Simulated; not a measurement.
Pd:
```cif
data_Pd2
_chemical_formula_sum 'Pd2'
_space_group_name_H-M_alt 'P 1'
_space_group_IT_number 1
_cell_length_a 2.74937
_cell_length_b 2.74937
_cell_length_c 4.59298
_cell_angle_alpha 90.000
_cell_angle_beta 90.000
_cell_angle_gamma 120.000
loop_
_space_group_symop_operation_xyz
  'x, y, z'
loop_
_atom_site_label
_atom_site_type_symbol
_atom_site_fract_x
_atom_site_fract_y
_atom_site_fract_z
_atom_site_occupancy
Pd1 Pd 0.66667 0.33333 0.75000 1
Pd2 Pd 0.33333 0.66667 0.25000 1
```
The run started spin-polarised and ended ferromagnetic.

Relaxed with r²SCAN.

**Question.** Which orbitals make up the states near the Fermi level in r²SCAN in a plane-wave PAW code?

**Answer.** Within 0.5 eV of the Fermi level: Pd 4d 92 %, outside the projected shells 8 %. Projections are on Löwdin-orthogonalised atomic shells, here Pd 4d and the semicore 4s and 4p; Pd 5s and 5p are not among them.

**Question.** Tabulate the density of states.

**Answer.** States/eV per cell of 2 atoms, in 0.25 eV bins, energy from the Fermi level.

| E (eV) | total | Pd 4d | Pd 4s | Pd 4p |
|---|---|---|---|---|
| -7.25 | 0.00 | 0.00 | 0.00 | 0.00 |
| -7.00 | 0.03 | 0.00 | 0.00 | 0.00 |
| -6.75 | 0.08 | 0.00 | 0.00 | 0.00 |
| -6.50 | 0.12 | 0.00 | 0.00 | 0.00 |
| -6.25 | 0.15 | 0.01 | 0.00 | 0.00 |
| -6.00 | 0.19 | 0.02 | 0.00 | 0.00 |
| -5.75 | 0.24 | 0.04 | 0.00 | 0.00 |
| -5.50 | 0.48 | 0.25 | 0.00 | 0.00 |
| -5.25 | 1.70 | 1.40 | 0.01 | 0.00 |
| -5.00 | 3.09 | 2.74 | 0.02 | 0.00 |
| -4.75 | 4.00 | 3.70 | 0.02 | 0.01 |
| -4.50 | 3.86 | 3.66 | 0.02 | 0.01 |
| -4.25 | 3.60 | 3.48 | 0.01 | 0.01 |
| -4.00 | 3.63 | 3.51 | 0.01 | 0.01 |
| -3.75 | 3.91 | 3.78 | 0.00 | 0.01 |
| -3.50 | 3.16 | 3.05 | 0.00 | 0.01 |
| -3.25 | 3.48 | 3.35 | 0.00 | 0.01 |
| -3.00 | 3.79 | 3.66 | 0.00 | 0.01 |
| -2.75 | 4.47 | 4.29 | 0.00 | 0.01 |
| -2.50 | 4.59 | 4.40 | 0.00 | 0.01 |
| -2.25 | 4.44 | 4.23 | 0.00 | 0.01 |
| -2.00 | 4.23 | 4.02 | 0.00 | 0.01 |
| -1.75 | 3.65 | 3.45 | 0.00 | 0.00 |
| -1.50 | 3.15 | 2.97 | 0.00 | 0.00 |
| -1.25 | 3.03 | 2.86 | 0.00 | 0.00 |
| -1.00 | 3.14 | 3.00 | 0.00 | 0.00 |
| -0.75 | 3.51 | 3.35 | 0.00 | 0.00 |
| -0.50 | 4.68 | 4.50 | 0.00 | 0.00 |
| -0.25 | 4.18 | 3.98 | 0.00 | 0.00 |
| 0.00 | 2.70 | 2.47 | 0.00 | 0.00 |
| 0.25 | 2.37 | 2.12 | 0.00 | 0.00 |
| 0.50 | 0.48 | 0.21 | 0.00 | 0.00 |
| 0.75 | 0.44 | 0.15 | 0.00 | 0.00 |
| 1.00 | 0.44 | 0.12 | 0.00 | 0.00 |
| 1.25 | 0.45 | 0.11 | 0.00 | 0.00 |
| 1.50 | 0.46 | 0.09 | 0.00 | 0.00 |
| 1.75 | 0.47 | 0.08 | 0.00 | 0.00 |
| 2.00 | 0.49 | 0.07 | 0.00 | 0.00 |
| 2.25 | 0.52 | 0.07 | 0.00 | 0.00 |
| 2.50 | 0.53 | 0.06 | 0.00 | 0.00 |
| 2.75 | 0.52 | 0.06 | 0.00 | 0.00 |
| 3.00 | 0.49 | 0.05 | 0.00 | 0.00 |
| 3.25 | 0.47 | 0.04 | 0.00 | 0.00 |
| 3.50 | 0.46 | 0.03 | 0.00 | 0.00 |
| 3.75 | 0.45 | 0.03 | 0.00 | 0.00 |
| 4.00 | 0.44 | 0.03 | 0.00 | 0.00 |
| 4.25 | 0.44 | 0.02 | 0.00 | 0.00 |
| 4.50 | 0.43 | 0.02 | 0.00 | 0.00 |
| 4.75 | 0.45 | 0.02 | 0.00 | 0.00 |

Space group P6_3/mmc (hcp (Mg type)). The workflow started from a Materials Project entry (that database holds measured and hypothetical structures alike); the Crystallography Open Database copy checked does not list it. It is not the phase usual at ambient conditions (space group No. 225). The r²SCAN relaxation kept the symmetry of its start; whether a distortion lowers the energy is not shown. The final state is ferromagnetic, the only order run, not a proven ground state. Other orbital occupations within this spin state were not tried. Scalar-relativistic: spin–orbit coupling is off unless named, which matters more the heavier the elements.

Potentials: the later of the program's two PAW sets.
